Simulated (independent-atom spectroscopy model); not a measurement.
# Ni₃Pt: photoelectron survey

Material: Ni₃Pt, density 12.943 g/cm³ (from a DFT-relaxed cell). Simulated without chemical shifts from Dirac-Slater cross sections, dipole angular factors and TPP-2M paths; analyser transmission is flat. The TPP-2M gap parameter is set to 0, which shortens the paths if the solid is an insulator. At this photon energy non-dipole terms are ignored and TPP-2M is extrapolated. Listed are full shells bound by more than 14 eV, with kinetic energy above 150 eV and area above 1 % of the strongest (a doublet is listed only if both partners pass the cuts on binding and kinetic energy, and then whole if its stronger partner passes 1 %); Auger lines and the 2s levels of N, O and F are left out, and shallow levels are bands in real solids.

Conditions: photon energy 9251.7 eV, 54.7° between source and analyser.

| binding energy (eV) | assignment | relative intensity |
| --- | --- | --- |
| 51.7 | Pt 5p3/2 | 3.7 |
| 65.3 | Pt 5p1/2 | 2.3 |
| 66.2 | Ni 3p3/2 | 2.7 |
| 68.0 | Ni 3p1/2 | 1.5 |
| 71.2 | Pt 4f7/2 | 1.2 |
| 74.5 | Pt 4f5/2 | 1.0 |
| 101.7 | Pt 5s | 2.4 |
| 110.8 | Ni 3s | 6.5 |
| 314.6 | Pt 4d5/2 | 13.6 |
| 331.6 | Pt 4d3/2 | 10.4 |
| 519.4 | Pt 4p3/2 | 21.7 |
| 609.1 | Pt 4p1/2 | 12.8 |
| 725.4 | Pt 4s | 11.3 |
| 852.7 | Ni 2p3/2 | 19.0 |
| 870.0 | Ni 2p1/2 | 10.3 |
| 1008.6 | Ni 2s | 41.0 |
| 2122.0 | Pt 3d5/2 | 56.1 |
| 2202.0 | Pt 3d3/2 | 42.4 |
| 2645.0 | Pt 3p3/2 | 75.1 |
| 3027.0 | Pt 3p1/2 | 41.2 |
| 3296.0 | Pt 3s | 31.0 |
| 8333.0 | Ni 1s | 100.0 |
